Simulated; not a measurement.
GaN in space group P6_3mc (No. 186; Ga on 2a, Ga on 2b, N on 2a, N on 2b) at seven volumes, DFT-LDA with PAW potentials, shape and atoms relaxed at each. One row is withheld.

```json
[
 {"V (Å³/atom)": "10.057", "P (GPa)": "23.42", "gap on the k-mesh (eV)": "2.66"},
 {"V (Å³/atom)": "10.389", "P (GPa)": "14.33", "gap on the k-mesh (eV)": "2.45"},
 {"V (Å³/atom)": "10.720", "P (GPa)": "6.59", "gap on the k-mesh (eV)": "2.24"},
 {"V (Å³/atom)": "11.052", "P (GPa)": "0.00", "gap on the k-mesh (eV)": "2.04"},
 {"V (Å³/atom)": "11.383", "P (GPa)": "-5.61", "gap on the k-mesh (eV)": "1.84"},
 {"V (Å³/atom)": "11.715", "P (GPa)": "?", "gap on the k-mesh (eV)": "?"},
 {"V (Å³/atom)": "12.046", "P (GPa)": "-14.43", "gap on the k-mesh (eV)": "1.47"}
]
```

Question: Fit the shown pressures and predict the withheld one.

Answer: P = (3/2)B₀(x^(7/2) − x^(5/2))[1 + (3/4)(B′ − 4)(x − 1)] with x = (V₀/V)^(2/3). Least squares on the six rows gives V₀ = 11.052 Å³/atom, B₀ = 202 GPa, B′ = 4.35. At V = 11.715, x = 0.9619 and P = -10.37 GPa. The run itself gave -10.38 GPa.

Question: Do the same for the gap.

Answer: A parabola in y = ln(V/V₀) gives E_g = 2.04 + (-6.6)y + (0)y² eV; at y = 0.0583 that is 1.65 eV. The run gave 1.66 eV.

A made-up cell: these elements were put on the sites of a structure type. Its sites differ from those of the usual phase in this space group: another stacking or structure type. The LDA relaxation kept the symmetry of its start; phonons on a q-mesh show no instability. Spin–orbit coupling is left out wherever it is not named.

Potentials: the later of the program's two PAW sets.
